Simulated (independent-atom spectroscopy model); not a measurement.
DyZn: electron backscattering and penetration

Material: DyZn, density 8.385 g/cm³ (from a cell in the Crystallography Open Database). Monte Carlo simulation with 6000 electron tracks, free-atom Dirac elastic cross sections and the Joy-Luo stopping power; no straggling, secondaries or channelling.

Beam tilt 0° from the normal.

| beam (keV) | backscatter coefficient | mean exit energy / beam energy | depth holding 99 % of tracks (nm) | median deposition depth (nm) | radius holding 90 % of exits (nm) |
| --- | --- | --- | --- | --- | --- |
| 7 | 0.39 | 0.74 | 230 | 66 | 110 |
| 10 | 0.40 | 0.74 | 380 | 110 | 200 |
| 25 | 0.41 | 0.75 | 1600 | 490 | 860 |

Run: 1.4 s of CPU time on 1 thread of Intel(R) Xeon(R) Processor @ 2.60GHz (shared host), peak memory 0.87 GiB.
